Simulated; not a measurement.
SnS:
```cif
data_S4Sn4
_chemical_formula_sum 'Sn4 S4'
_space_group_name_H-M_alt 'Cmcm'
_space_group_IT_number 63
_space_group_name_Hall '-C 2c 2'
_cell_length_a 4.00372
_cell_length_b 11.17672
_cell_length_c 4.00393
_cell_angle_alpha 90.000
_cell_angle_beta 90.000
_cell_angle_gamma 90.000
loop_
_atom_site_label
_atom_site_type_symbol
_atom_site_symmetry_multiplicity
_atom_site_Wyckoff_symbol
_atom_site_fract_x
_atom_site_fract_y
_atom_site_fract_z
_atom_site_occupancy
Sn1 Sn 4 c 0.00000 0.12259 0.25000 1
S1 S 4 c 0.00000 0.35299 0.25000 1
```
(The calculation used a cell of 4 atoms; values per cell refer to that cell.)

Relaxed at zero pressure with DFT-LDA with PAW potentials.

### Question
The volume is raised by 6 % and shape and atoms relax at that volume. What pressure results, and how do the axes share the change?

### Answer
-2.2 GPa; a 1.2 %, b 3.5 %, c 1.2 %; the energy rises by 10 meV/atom.

### Question
Give the new structure.

### Answer

Space group Cmcm (No. 63); a = 4.0523 Å, b = 11.5641 Å, c = 4.0528 Å, α = 90.00°, β = 90.00°, γ = 90.00°

```tsv
atom	site	symmetry	x	y	z
Sn	4c	m2m	0.0000	0.1263	0.2500
S	4c	m2m	0.0000	0.3491	0.2500
```

The phase is kept; no other phase was compared at this pressure.

The workflow started from a Materials Project entry (that database holds measured and hypothetical structures alike); the Crystallography Open Database files this formula in space group No. 63, but the cells were not matched. It is not the phase usual at ambient conditions (space group No. 62). Symmetry was held in the LDA relaxation; whether a distortion lowers the energy is not shown. A crystal of weakly bound layers computed without a dispersion correction: the cell and the soft elastic constants depend strongly on that. Spin–orbit coupling is left out wherever it is not named.

Potentials: the later of the program's two PAW sets.
